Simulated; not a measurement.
## Property card for LaLuO$_{3}$

LaLuO₃ (cubic perovskite, Pm-3m), a = 4.1531 Å, b = 4.1531 Å, c = 4.1531 Å, α = 90.00°, β = 90.00°, γ = 90.00°.

Space group Pm-3m (No. 221), cubic perovskite; conventional cell a = 4.153 Å, b = 4.153 Å, c = 4.153 Å, α = 90.00°, β = 90.00°, γ = 90.00°.

Method: plane-wave PAW LDA. Geometry: relaxed at this level of theory. Other levels are named where they apply.

### Cell and energy

```yaml
volume_per_atom: 14.33 Å³
density: 8.39 g/cm³
Formation energy from the elements (no fitted shifts): -313 kJ/mol of atoms
```

### Electronic structure

```yaml
band_gap: 1.37 eV (direct)
valence_band_maximum: at Γ
conduction_band_minimum: at Γ
Electron effective mass, band 1 of 2 at the edge: 1.2 along [100], 1.0 along [110], 0.92 along [111] (mₑ)
Electron effective mass, band 2 of 2 at the edge: 0.74 along [100], 0.82 along [110], 0.92 along [111] (mₑ)
Hole effective mass, band 1 of 3 at the edge: 3.2 along [100], 3.2 along [110], 0.97 along [111] (mₑ)
Hole effective mass, band 2 of 3 at the edge: 3.2 along [100], 0.72 along [110], 0.97 along [111] (mₑ)
Hole effective mass, band 3 of 3 at the edge: 0.32 along [100], 0.49 along [110], 0.60 along [111] (mₑ)
```

### Mechanics

```yaml
Bulk modulus (Birch–Murnaghan fit): 1630 kbar
Pressure derivative B′: 4.4
Elastic constants (relaxed ions, GPa): C11 = 378, C12 = 55.4, C44 = 50.9
mechanical_stability: stable (all eigenvalues of C positive)
hill_bulk_and_shear_moduli: 163 and 82.6 GPa
Young's modulus: 212 GPa
Poisson's ratio: 0.28
debye_temperature_from_the_elastic_constants: 429 K
```

### Dielectric response

```yaml
Electronic dielectric constant ε∞ (DFPT): 5.93
Born charges (a third of the trace): La +4.60, Lu +3.80, O -2.80 e
```

### Phonons

```yaml
Highest zone-centre frequency (without LO–TO term): 669 cm^-1
zone_centre_stability: unstable, softest mode 236i cm⁻¹
dynamical_stability_on_the_path: unstable, down to 311i cm⁻¹
```

A made-up cell: these elements were put on the sites of a structure type; neither database checked (COD, Materials Project) lists it. Whether it is the stable phase at ambient conditions was not checked. The cell was relaxed with LDA under the symmetry of its start. The references are the lowest solids computed at this level, not always the standard phases (solids in place of the gases). Scalar-relativistic: spin–orbit coupling is off unless named, which matters more the heavier the elements.

Potentials: the earlier of the program's two PAW sets. The files were generated under PBE; for other functionals the program regenerates the frozen cores, and for LDA and PBEsol the local potential too.
